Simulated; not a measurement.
CaO (zinc blende, F-43m) at seven volumes, the unnamed program at the PBEsol level (PAW), scaled uniformly. One row is withheld.

```
V (Å³/atom)  P (GPa)  gap on the k-mesh (eV)
-----------  -------  ----------------------
15.807          9.35                    3.61
16.329          5.74                    3.50
16.850          2.65                    3.40
17.371          0.00                    3.29
17.892         -2.28                    3.19
18.413         -4.23                    3.09
18.934             ?                       ?
```

Q: Fit the shown pressures and predict the withheld one.

A: P = (3/2)B₀(x^(7/2) − x^(5/2))[1 + (3/4)(B′ − 4)(x − 1)] with x = (V₀/V)^(2/3). Least squares on the six rows gives V₀ = 17.371 Å³/atom, B₀ = 81.8 GPa, B′ = 4.07. At V = 18.934, x = 0.9442 and P = -5.92 GPa. The run itself gave -5.90 GPa.

Q: Do the same for the gap.

A: The gap is almost linear in y = ln(V/V₀): E_g = 3.29 + (-3.4)y eV; at y = 0.0862 that is 3.00 eV. The run gave 3.00 eV.

The start of the workflow was typed in or built on a structure type; neither database checked (COD, Materials Project) lists it. It is not the phase usual at ambient conditions (space group No. 225). The PBEsol relaxation kept the symmetry of its start; phonons on a q-mesh show no instability.

Potentials: the later of the program's two PAW sets.
